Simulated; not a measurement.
## Settings compared: Mn₃IrN

input.yaml:

```yaml
crystal:
  lattice:
    - [3.907418, 0.0, 0.0]
    - [0.0, 3.907418, 0.0]
    - [0.0, 0.0, 3.907418]
  atoms:
    - { symbol: Ir, position: [0.0, 0.0, 0.0] }
    - { symbol: Mn, position: [0.0, 0.5, 0.5] }
    - { symbol: Mn, position: [0.5, 0.0, 0.5] }
    - { symbol: Mn, position: [0.5, 0.5, 0.0] }
    - { symbol: "N", position: [0.5, 0.5, 0.5] }
  symmetry: { tolerance: 0.0003 }
kpoints:
  mp_grid: { grid: [5, 5, 5], shift: [0, 0, 0] }
magnetization:
  spin_polarized: false
scf:
  occupations: { method: fermi_dirac }
hamiltonian:
  pseudopotentials: { kind: paw }
  xc: r2scan
basis:
  ecutwfc: 500
output:
  forces: true
  stress: true
  eigenvalues: true
```

The command:

```bash
dft run input.yaml --threads 1 --pin off --max-ram 2560MiB --backend cpu --events-out ev --progress --plain --runs-dir out
```

Origin of the cell: a database entry, scaled a little.

The smearing width isn't typed, so it takes its default of 0.1 eV.

Output of this run (shortened):

```
Pseudopotentials: kind: paw
Pseudopotential: Ir, paw, valence charge 17, recommended cutoff 500 eV (meta_gga), Ir.paw
Pseudopotential: Mn, paw, valence charge 15, recommended cutoff 500 eV (meta_gga), Mn.paw
Pseudopotential: N, paw, valence charge 5, recommended cutoff 500 eV (meta_gga), N.paw
Functional definition: r2SCAN
  exchange = r2scan_x(k0 = k0, k1 = k1, a1 = a1)
  correlation = r2scan_c
Crystal: 5 atoms, lattice volume = 59.658 Å³
Basis set: ecut = 500 eV, 1503 PW (Γ), exchange–correlation on 120×120×120 points (64 copies of the dense FFT grid, shifted against one another)
Bands: 41, of which v1, the nominal top of the filled ones, is band 34 counted from 1 (33 counted from 0)
Symmetry: 48 space group operations
[… 11 lines left out …]
Initial density: superposition of atomic densities (neutral atoms: chi_scale 0, normalization atom), corrected by the library's trained network
Functional: x = r2scan, c = r2scan; τ floored in thin density (d = 2e-4 eV/Å³)
SCF iter   1: F=—  HF=-24044.056340 eV  Δρ=2.44e-2  dr2=4.79e-1  dr2_τ=2.07e-1
SCF iter   2: F=—  HF=-24044.246355 eV  Δρ=3.55e-2  dr2=8.70e-1  dr2_τ=8.45e-2
SCF iter   3: F=—  HF=-24044.189608 eV  Δρ=1.19e-2  dr2=6.97e-2  dr2_τ=1.93e-3
SCF iter   4: F=—  HF=-24044.190500 eV  Δρ=4.99e-3  dr2=1.88e-2  dr2_τ=2.60e-3
SCF iter   5: F=—  HF=-24044.188825 eV  Δρ=1.21e-3  dr2=1.25e-3  dr2_τ=6.57e-5
SCF iter   6: F=—  HF=-24044.188739 eV  Δρ=3.64e-4  dr2=7.00e-5  dr2_τ=7.17e-6
SCF iter   7: F=—  HF=-24044.188759 eV  Δρ=2.78e-4  dr2=4.25e-5  dr2_τ=6.70e-7
SCF iter   8: F=—  HF=-24044.188756 eV  Δρ=5.29e-5  dr2=1.62e-6  dr2_τ=7.56e-8
SCF iter   9: F=—  HF=-24044.188756 eV  Δρ=2.32e-5  dr2=3.82e-7  dr2_τ=1.77e-8
SCF iter  10: F=-24044.188756 eV  HF=-24044.188756 eV  Δρ=8.76e-6  dr2=4.33e-8  dr2_τ=1.06e-9
SCF 1 converged in 10 iterations: F = -24044.188756 eV  dr2 = 4.33e-8
SCF converged after 10 iterations
Free energy (F): -24044.188756 eV
Harris-Foulkes:  -24044.188756 eV  (|F-HF|=3.04e-8)
Internal energy: -24043.937173 eV  (E = F + TS)
E sigma→0 (E₀):  -24044.062964 eV
Entropy (-TS):   -0.251584 eV (-50.317 meV/atom)
Fermi energy:    17.788343 eV
--- Per-component energies (eV) ---
  E_band       = -829.879979
  E_kinetic    = 1664.408368
  E_local      = -6719.597222  (includes V_loc(G=0)·N_el)
  E_nonlocal   = 837.501189
  E_hartree    = 2709.282824
  E_xc         = -642.113404
  E_vxc        = -899.995713  (∫ρ·V_xc dr)
  E_paw        = -13299.705705  (= ΣΔE_a)
  E_vpaw       = -1189.451931  (= ΣTr[D̂ρ^β])
  E_aug_tail   = -0.000005  (compensation charges beyond the density's cutoff)
  E_vtau       = 58.697646  (kinetic-family band-sum trace: ∫τ·v_τ [+ j·A + Jᵃ·Aᵃ] dr)
  E_ewald      = -8592.517630
  E_core_change = -1.195587  (= ΣΔE_core)
  E_smearing   = -0.251584  (= −TS)
  Σ components = -24044.188756   (vs F -24044.188756, Δ=0.00e0)
--- Forces (eV/Å), atoms counted from 1 ---
  atom   1  Ir    -0.000000     0.000000    -0.000000
  atom   2  Mn     0.000000     0.000000    -0.000000
  atom   3  Mn     0.000000    -0.000000     0.000000
  atom   4  Mn     0.000000     0.000000    -0.000000
  atom   5  N      0.000000     0.000000     0.000000
  max |Σ_I F_I| component: 0.0 eV/Å
--- Stress (GPa, compression-positive) ---
      -33.586776       0.000000      -0.000000
        0.000000     -33.586776       0.000000
        0.000000       0.000000     -33.586776
  P = ⅓ Tr σ = -33.5868 GPa (-335.868 kbar)
```

The same input was run again with these changes:

1. `scf.convergence.dr2_threshold` default → 1.0e-08
2. `scf.initial_density.chi_scale` default → 0.3; `crystal.symmetry` { tolerance: 0.0003 } → { detect: false }
3. `hamiltonian.dispersion` default → d4
4. `scf.occupations` { method: fermi_dirac } → { method: fixed }; `scf.max_iter` default → 100

```
 run            end  SCF iterations  P (GPa)  max force component (eV/Å)  gap on mesh (eV)  moment (μB)  ΔE(σ→0) (meV/atom)
base      converged              10   -33.59                       0.000                 –            –                   0
   1      converged              11   -33.59                       0.000                 –            –                0.00
   2      converged              17   -33.59                       0.000                 –            –                0.00
   3      converged              10   -35.43                       0.000                 –            –                   –
   4  input refused               0        –                           –                 –            –                   –
```

Energies are compared only where functional, datasets, charge and starting cell are the same.

Caveats of the base run: no spin polarisation, so a magnetic state may lie lower; no spin-orbit coupling, though heavy elements are present; the k mesh is coarse if the cell is a metal.

Time of the base run: 2.4 s of wall time on 1 CPU thread(s) of a shared host, from the program's own first density.
